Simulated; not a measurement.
Ge3H:
```xyz
8
Lattice="4.0682 0.0000 0.0000 -2.0341 3.5232 0.0000 0.0000 0.0000 47.0000" Properties=species:S:1:pos:R:3 pbc="T T F"
Ge     0.0000     0.0000    19.8179
Ge     0.0000     2.3488    20.6060
Ge     0.0000     2.3488    23.0848
Ge     2.0341     1.1744    23.9152
Ge     2.0341     1.1744    26.3940
Ge     0.0000     0.0000    27.1821
H      0.0000     0.0000    18.2590
H      0.0000     0.0000    28.7410
```
Free-standing layer in the xy plane with vacuum along z and no interaction between images.

Relaxed with PBE.

Task: All from the unnamed program at the PBE level (PAW), unless another level is named. Give the band gap.

Result: 0.36 eV (direct).

Task: And the valence-band maximum?

Result: at Γ.

Task: Give the gap with spin–orbit coupling.

Result: 0.26 eV.

Task: What about the ionisation potential (Kohn–Sham)?

Result: 4.50 eV.

Space group P-3m1 (diamond (111) sheet of 3 bilayers). The layer was typed in or built on a layer type; whether it exists free-standing was not checked. The PBE relaxation kept the symmetry of its start; whether a distortion lowers the energy is not shown. Scalar-relativistic: spin–orbit coupling is off unless named, which matters more the heavier the elements.

Potentials: the later of the program's two PAW sets.
